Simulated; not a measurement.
**Band structure of YbPd**

```xyz
2
Lattice="3.4528 0.0000 0.0000 0.0000 3.4528 0.0000 0.0000 0.0000 3.4528" Properties=species:S:1:pos:R:3 pbc="T T T"
Yb    1.7264    1.7264    1.7264
Pd    0.0000    0.0000    0.0000
```

Atoms are numbered in the order listed.

Structure from Materials Project entry mp-2547 (possibly hypothetical), not relaxed further.

Spin polarisation is left out, and whether a magnetic state lies lower isn't shown here. Semilocal functionals without U also describe localised f shells poorly.

Method: DFT, LDA, all-electron LAPW, Dirac equation with spin-orbit coupling.

Numerical set-up: a Γ-centred 12×12×12 k mesh, Fermi–Dirac smearing of 0.03 eV, basis error target 0.5 meV/atom, no spin polarisation.

Points in fractions of the reciprocal vectors of this cell: Γ (0, 0, 0), X (0, 0.5, 0), M (0.5, 0.5, 0), R (0.5, 0.5, 0.5). The path joins them by straight lines in the order Γ–X–M–Γ–R–X–R–M; legs that retrace an earlier one aren't tabulated. Energies are in eV from the Fermi level.

Is there a gap?

None at this level of theory (metallic, semimetallic, or a small gap that the functional closes).

List the levels between -14 and 8 eV at the symmetry points.


Γ: -6.39 (×2), -4.07 (×4), -2.58 (×4), -2.31 (×2), -1.51 (×4), -1.51 (×2), -0.18 (×6), -0.15 (×2), 2.56 (×4), 6.92 (×2), 6.94 (×4), 7.28 (×2)
X: -3.57 (×2), -3.54 (×2), -2.88 (×2), -2.86 (×2), -2.70 (×2), -2.41 (×2), -1.55 (×2), -1.35 (×2), -1.33 (×2), -0.62 (×2), -0.08 (×2), -0.06 (×2), -0.05 (×2), -0.02 (×2), 1.43 (×2), 3.10 (×2), 3.31 (×2), 6.45 (×2), 7.95 (×2)
M: -4.24 (×2), -4.11 (×2), -3.20 (×2), -3.07 (×2), -1.79 (×2), -1.52 (×2), -1.52 (×2), -1.50 (×2), -0.38 (×2), -0.24 (×2), -0.20 (×2), -0.15 (×2), -0.13 (×2), 1.37 (×2), 1.81 (×2), 2.92 (×2), 5.91 (×2), 6.01 (×2)
R: -3.21 (×2), -3.21 (×4), -1.74 (×4), -1.54 (×2), -1.50 (×4), -0.57 (×2), -0.42 (×4), -0.23 (×2), -0.18 (×2), -0.13 (×4), 4.52 (×2), 7.64 (×2)

Time and hardware: the run behind this (2 atoms in its input) took 22 min of wall time on one thread (processor not recorded). The program was a development build.
